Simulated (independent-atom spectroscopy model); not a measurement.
**X-ray reflectivity of HfO₂ / GaN**

Simulated: specular X-ray reflectivity by Parratt recursion with Névot-Croce roughness and Henke factors; no beam divergence or background; θ is the grazing angle of incidence, not 2θ. Photon energy 17479.3 eV; layers from the top.

```
layer  density (g/cm³)  thickness (nm)  roughness of its top (nm)
 HfO₂             9.08            26.8                       0.87
  GaN             6.15       substrate                        0.5
```

```csv
θ (°),log₁₀ R
0.07,-0.03
0.09,-0.04
0.11,-0.05
0.13,-0.07
0.15,-0.09
0.17,-0.16
0.19,-0.51
0.21,-0.92
0.23,-1.36
0.25,-1.58
0.27,-1.64
0.29,-2.20
0.31,-2.12
0.33,-2.18
0.35,-2.73
0.37,-2.68
0.39,-2.60
0.41,-3.06
0.43,-3.33
0.45,-3.04
0.47,-3.26
0.49,-3.95
0.51,-3.59
0.53,-3.51
0.55,-4.05
0.57,-4.42
0.59,-3.92
0.61,-4.09
0.63,-5.06
0.65,-4.61
0.67,-4.33
0.69,-4.76
0.71,-6.10
0.73,-4.85
0.75,-4.81
0.77,-5.57
0.79,-5.88
0.81,-5.17
0.83,-5.34
0.85,-6.54
```

The reflectivity stays below one half from 0.19° on. Away from its ends the grid shows 8 minima deeper than 0.02 in log₁₀ R, and log₁₀ R is -6.5 at 0.85°. Above the critical angle this step would barely resolve the fastest fringes.
